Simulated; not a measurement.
Level of theory: DFT, PBEsol, scalar-relativistic, no spin polarisation; plane waves to 420 eV with PAW datasets, 8×8×8 k-mesh, Gaussian smearing of 0.05 eV; PAW files: the program's generated set soft_2.

A crystal of composition XP, relaxed at this level of theory, gives this pattern between 10° and 80°.

Cu Kα1 powder pattern (kinematic, no thermal factors).
| 2θ (°) | relative intensity |
| --- | --- |
| 24.16 | 100 |
| 27.97 | 38 |
| 39.97 | 53 |
| 47.26 | 52 |
| 49.49 | 11 |
| 57.81 | 9 |
| 63.57 | 22 |
| 65.43 | 15 |
| 72.60 | 19 |
| 77.80 | 17 |

Which lattice and cell does the pattern come from?

Cubic, space group F-43m (No. 216), a = 6.374 Å, b = 6.374 Å, c = 6.374 Å, α = 90.00°, β = 90.00°, γ = 90.00°. The line positions fix the lattice at most, not the space group, and lines under 1 % of the strongest aren't listed; this is the group of the computed cell.

The calculation on XP, where X is one element, gave:

* Band gap: zero (metallic)
* Density of states at the Fermi level: 0.98 states/(eV·atom)
* f electrons (orthogonalised atomic orbitals): X 0.47
* Formation energy from the elements (0 K, uncorrected): -0.64 eV/atom
* Bulk modulus (Birch–Murnaghan): 73 GPa
* Pressure derivative B0′: 3.7

Sites: X on 4a, P on 4d.

Which element is X?
A. Ra
B. Pa
C. Ac
D. Th

D. X is Th, so the compound is ThP.

This is a trial structure; measured cells of the compound in the Crystallography Open Database are in space group Fm-3m (rock salt).

Spin–orbit coupling, which matters for such heavy elements, is left out. The cell is a metal with an odd number of electrons, and spin polarisation wasn't tried.

Run times: 5 of the runs behind this (PBEsol single point; inputs of 2 atoms) needed 1.6 to 5.8 s of wall time each (median 1.7 s), on 4 threads (processor not recorded). The program was a development build.
